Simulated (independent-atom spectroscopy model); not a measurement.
Simulated: angle-resolved photoelectron peak ratio of a uniform film on a substrate, with effective attenuation lengths from TPP-2M inelastic mean free paths (nominal band gaps) corrected for elastic scattering by the single-scattering albedo, Dirac-Hartree-Slater cross sections, magic-angle geometry in the dipole approximation. Angles are from the surface normal. Film Sn (7 g/cm³) on GaN (6.15 g/cm³), photon energy 9251.7 eV, peaks Sn 2p3/2 (film) and Ga 2s (substrate).

Attenuation lengths: 7.83 nm for the film peak in the film, 11.3 nm for the substrate peak in the film and 9.61 nm in the substrate.

Question: The model is R = R∞·[1 − exp(−d/(L_f cos θ))]/exp(−d/(L_s cos θ)), with L_f and L_s the lengths of the film and substrate peaks in the film, and R∞ = 3.604 the ratio of the two bulk signals. How thick is the film?

| emission angle (°) | film/substrate ratio |
| --- | --- |
| 0 | 3.62 |
| 10 | 3.69 |
| 20 | 3.91 |
| 30 | 4.33 |
| 40 | 5.07 |
| 45 | 5.63 |
| 50 | 6.41 |
| 55 | 7.54 |

Answer: d = 6.5 nm. At normal emission 1 − exp(−d/L_f) = 0.564 and exp(−d/L_s) = 0.561, which gives R ≈ 3.62.
